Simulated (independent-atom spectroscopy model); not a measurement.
Simulated without chemical shifts from Dirac-Slater cross sections, dipole angular factors and TPP-2M paths; analyser transmission is flat. The TPP-2M gap parameter is set to 0, which shortens the paths if the solid is an insulator. At this photon energy non-dipole terms are ignored and TPP-2M is extrapolated. Listed are full shells bound by more than 14 eV, with kinetic energy above 150 eV and area above 1 % of the strongest (a doublet is listed only if both partners pass the cuts on binding and kinetic energy, and then whole if its stronger partner passes 1 %); Auger lines and the 2s levels of N, O and F are left out, and shallow levels are bands in real solids. Conditions: photon energy 5414.7 eV, 54.7° between source and analyser; density 5.985 g/cm³.

Question: Every element of the compound shows at least one peak. Which elements are present, and in what ratio?

```csv
binding energy (eV),relative intensity
26.7,3.9
33.6,2.3
57.3,2.4
63.9,4.6
109.8,2.2
162.5,2.0
163.6,1.0
196.3,22.6
206.1,16.7
230.9,8.9
359.2,28.6
405.2,5.8
411.9,4.1
412.4,15.7
506.8,13.3
618.4,16.1
652.6,8.9
772.0,9.7
1589.0,100.0
1639.0,72.6
2024.0,93.1
2264.0,46.5
2472.0,87.9
2491.0,32.4
3538.0,53.3
3727.0,27.3
4018.0,17.4
```

In this model the signal per atom, relative to the largest, is 0.938 for the peak at 1589.0, 1.00 for the peak at 3538.0, 0.412 for the peak at 2472.0.

Answer: Lu₂CdS₄. Assignments: 26.7 Lu 5p3/2, 33.6 Lu 5p1/2, 57.3 Lu 5s, 63.9 Cd 4p, 109.8 Cd 4s, 162.5 S 2p3/2, 163.6 S 2p1/2, 196.3 Lu 4d5/2, 206.1 Lu 4d3/2, 230.9 S 2s, 359.2 Lu 4p3/2, 405.2 Cd 3d5/2, 411.9 Cd 3d3/2, 412.4 Lu 4p1/2, 506.8 Lu 4s, 618.4 Cd 3p3/2, 652.6 Cd 3p1/2, 772.0 Cd 3s, 1589.0 Lu 3d5/2, 1639.0 Lu 3d3/2, 2024.0 Lu 3p3/2, 2264.0 Lu 3p1/2, 2472.0 S 1s, 2491.0 Lu 3s, 3538.0 Cd 2p3/2, 3727.0 Cd 2p1/2, 4018.0 Cd 2s. Intensity over signal per atom gives Lu 100.0/0.938 ≈ 110, Cd 53.3/1.00 ≈ 53, S 87.9/0.412 ≈ 210, in the ratio 2 : 1 : 4.
